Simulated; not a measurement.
One starting cell of GeS (a generated trial cell of GeS in the MnP structure type) was relaxed twice with the program (plane waves, PAW, scalar-relativistic): with PBEsol at 420 eV and with PBE at 420 eV. The PBEsol result:

Space group Pnma (No. 62); a = 7.652 Å, b = 3.672 Å, c = 5.497 Å, α = β = γ = 90.00°

```csv
atom,site,symmetry,x,y,z
Ge,4c,.m.,0.1180,0.2500,0.6784
S,4c,.m.,0.1704,0.2500,0.1187
```

```
quantity                          PBEsol   PBE
--------------------------------  ------  ----
space group                         Pnma  Pnma
volume (Å³/atom)                   19.31     …
a (Å)                              7.652     …
b (Å)                              3.672     …
c (Å)                              5.497     …
gap (eV, no spin-orbit coupling)    0.26     …
```

Task: What does PBE give for the same quantities?

Result: 
- volume (Å³/atom), PBE: 21.96
- a (Å), PBE: 8.232
- b (Å), PBE: 3.641
- c (Å), PBE: 5.862
- gap (eV, no spin-orbit coupling), PBE: 0.81

Both levels end in the same structure; PBE's volume is 13.8 % larger; its gap is 0.55 eV larger; so large a difference can point to a flat energy valley, in which neither volume is well fixed. Neither column is exact.

No spin polarisation in the result.

The run could not lose the symmetry of its start.

The first start was generated by placing the elements on the sites of a structure type. A measured structure of GeS has the same space group, Pnma (No. 62); the sites were not compared with it.

The program is an electronic-structure code.
